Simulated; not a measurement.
An input:

Input:
```yaml
crystal:
  lattice:
    - [4.8512009557, 2.8008421777, 8.3393030791]
    - [-4.8512009557, 2.8008421777, 8.3393030791]
    - [0.0, -5.6016843554, 8.3393030791]
  atoms:
    - { symbol: La, position: [0.357146952, 0.357146952, 0.357146952] }
    - { symbol: La, position: [0.642853048, 0.642853048, 0.642853048] }
    - { symbol: La, position: [0.142853048, 0.142853048, 0.142853048] }
    - { symbol: La, position: [0.857146952, 0.857146952, 0.857146952] }
    - { symbol: S, position: [0.5325752815, 0.9674247185, 0.25] }
    - { symbol: S, position: [0.4674247185, 0.0325752815, 0.75] }
    - { symbol: S, position: [0.25, 0.5325752815, 0.9674247185] }
    - { symbol: S, position: [0.75, 0.4674247185, 0.0325752815] }
    - { symbol: S, position: [0.9674247185, 0.25, 0.5325752815] }
    - { symbol: S, position: [0.0325752815, 0.75, 0.4674247185] }
    - { symbol: O, position: [0.5059960897, 0.1168142478, 0.271132745] }
    - { symbol: O, position: [0.4940039103, 0.8831857522, 0.728867255] }
    - { symbol: O, position: [0.271132745, 0.5059960897, 0.1168142478] }
    - { symbol: O, position: [0.728867255, 0.4940039103, 0.8831857522] }
    - { symbol: O, position: [0.1168142478, 0.271132745, 0.5059960897] }
    - { symbol: O, position: [0.8831857522, 0.728867255, 0.4940039103] }
    - { symbol: O, position: [0.228867255, 0.3831857522, 0.9940039103] }
    - { symbol: O, position: [0.771132745, 0.6168142478, 0.0059960897] }
    - { symbol: O, position: [0.3831857522, 0.9940039103, 0.228867255] }
    - { symbol: O, position: [0.6168142478, 0.0059960897, 0.771132745] }
    - { symbol: O, position: [0.9940039103, 0.228867255, 0.3831857522] }
    - { symbol: O, position: [0.0059960897, 0.771132745, 0.6168142478] }
    - { symbol: O, position: [0.4411716493, 0.1841230681, 0.5988844444] }
    - { symbol: O, position: [0.5588283507, 0.8158769319, 0.4011155556] }
    - { symbol: O, position: [0.5988844444, 0.4411716493, 0.1841230681] }
    - { symbol: O, position: [0.4011155556, 0.5588283507, 0.8158769319] }
    - { symbol: O, position: [0.1841230681, 0.5988844444, 0.4411716493] }
    - { symbol: O, position: [0.8158769319, 0.4011155556, 0.5588283507] }
    - { symbol: O, position: [0.9011155556, 0.3158769319, 0.0588283507] }
    - { symbol: O, position: [0.0988844444, 0.6841230681, 0.9411716493] }
    - { symbol: O, position: [0.3158769319, 0.0588283507, 0.9011155556] }
    - { symbol: O, position: [0.6841230681, 0.9411716493, 0.0988844444] }
    - { symbol: O, position: [0.0588283507, 0.9011155556, 0.3158769319] }
    - { symbol: O, position: [0.9411716493, 0.0988844444, 0.6841230681] }
kpoints:
  mp_grid: { grid: [4, 4, 4] }
  band_path:
    path:
      - [[0.0, 0.0, 0.0], [0.5, 0.5, 0.5], [0.7581318338, 0.2418681662, 0.5]]  # Γ-T-H_2
      - [[0.5, -0.2418681662, 0.2418681662], [0.5, 0.0, 0.0], [0.0, 0.0, 0.0], [0.3709340831, -0.3709340831, 0.0]]  # H_0-L-Γ-S_0
      - [[0.6290659169, 0.0, 0.3709340831], [0.5, 0.0, 0.5], [0.0, 0.0, 0.0]]  # S_2-F-Γ
      - [VBM, CBM]
    npoints: 9
basis: { xc_grid: 2 }
hamiltonian:
  xc: pbe
  pseudopotentials: { paw: { folder: ./paw }, kind: paw }
scf:
  n_extra_bands: 40
  convergence: { dr2_threshold: 0.0000000001 }
  occupations: { method: fixed }
checkpoint: { write: static.run }
output:
  forces: true
  stress: true
  eigenvalues: true
  cutoff_correction: 700 eV
  dos:
    e_range: [-15.0, 12.0]
    de: 0.05
    nscf_kmesh: { grid: [6, 6, 6] }
    projected: { site_lists: { cell: [La, O, S] } }
```

Question: How many symmetry operations and irreducible k-points will the run report?

Answer: 12 operations, 13 of 64 k-points.

Question: With a cutoff of 420 eV, how many plane waves at Γ?

Answer: 13281.

It took about 23 core-minutes (a rough figure) on shared server cores.

Space group R-3c. The workflow started from a Materials Project entry (that database holds measured and hypothetical structures alike); the Crystallography Open Database copy checked does not list it. Its standing as an ambient phase is unchecked. The PBE relaxation kept the symmetry of its start; its stability against distortions is not shown here. Scalar-relativistic: spin–orbit coupling is off unless named, which matters more the heavier the elements.

Potentials: the earlier of the program's two PAW sets.

The program is a plane-wave DFT code.
